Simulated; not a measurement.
SnTe₂:
```
CELL_PARAMETERS angstrom
      2.04996     1.18354     6.09245
     -2.04996     1.18354     6.09245
      0.00000    -2.36709     6.09245
ATOMIC_POSITIONS crystal
  Sn 0.00000 0.00000 0.00000
  Te 0.23462 0.23462 0.23462
  Te 0.76538 0.76538 0.76538
```

Relaxed with LDA. Special points in fractions of this cell's reciprocal vectors: Γ (0.000, 0.000, 0.000); T (0.500, 0.500, 0.500); H2 (0.808, 0.192, 0.500); H0 (0.500, -0.192, 0.192); L (0.500, 0.000, 0.000); S0 (0.346, -0.346, 0.000); S2 (0.654, 0.000, 0.346); F (0.500, 0.000, 0.500).

Question: List the band energies nearest the Fermi level at these points for LDA in a plane-wave PAW code.

Answer: In eV from the Fermi level; about four levels below and three above (degenerate sets whole), none deeper than 8.9 eV; points with the same levels are listed once.

```
k                     below                above
--  -----------------------  -------------------
Γ   -0.46 -0.46 -0.26 -0.02       2.86 2.86 2.91
T   -1.20 -1.20 -0.02 -0.02  2.44 2.45 2.99 2.99
H2  -3.72 -3.54 -1.57 -1.42       0.77 2.51 4.83
L   -3.16 -2.85 -2.08 -1.67       0.57 2.08 4.90
S0  -4.36 -2.99 -2.30 -0.99       0.64 3.30 4.13
F   -2.88 -2.08 -1.71 -0.04       0.13 2.57 2.98
```

Space group R-3m. A made-up cell: these elements were put on the sites of a structure type; neither database checked (COD, Materials Project) lists it. Whether it is the stable phase at ambient conditions was not checked. Symmetry was held in the LDA relaxation; whether a distortion lowers the energy is not shown. A crystal of weakly bound layers computed without a dispersion correction: the cell and the soft elastic constants depend strongly on that. Scalar-relativistic: spin–orbit coupling is off unless named, which matters more the heavier the elements.

Potentials: the earlier of the program's two PAW sets. The files were generated under PBE; for other functionals the program regenerates the frozen cores, and for LDA and PBEsol the local potential too.
